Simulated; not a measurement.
Free-standing sheets of C3H, diamond (111) sheet of 3 bilayers layer and ZrN4Si2, MA2Z4 (octahedral core, outer Z over the far inner Z)-type layer are relaxed with the unnamed program at the r²SCAN+D4 level (PAW), and their levels computed with HSE06. Aligned at the vacuum level, what band offsets and what type of junction result?

C3H: VBM -4.32, CBM -0.71 eV; ZrN4Si2: VBM -7.16, CBM -5.16 eV. Valence offset 2.84 eV (C3H higher), conduction offset 4.46 eV (ZrN4Si2 lower): type III (broken gap).

Mismatch of the primitive lattice constants: 2.516 against 3.036 Å, 17.1 %.

Natural alignment of Kohn–Sham levels: no interface dipole, strain or quasiparticle shift.

All cells were relaxed under the symmetry of their starts (and spin orders); stability against distortions was not tested throughout. Rows with no word on spin ran without spin polarisation. Scalar-relativistic: spin–orbit coupling is off unless named, which matters more the heavier the elements. Constructed layers (a layer type filled with these elements): C3H, diamond (111) sheet of 3 bilayers layer; ZrN4Si2, MA2Z4 (octahedral core, outer Z over the far inner Z)-type layer.

Potentials: the later of the program's two PAW sets.
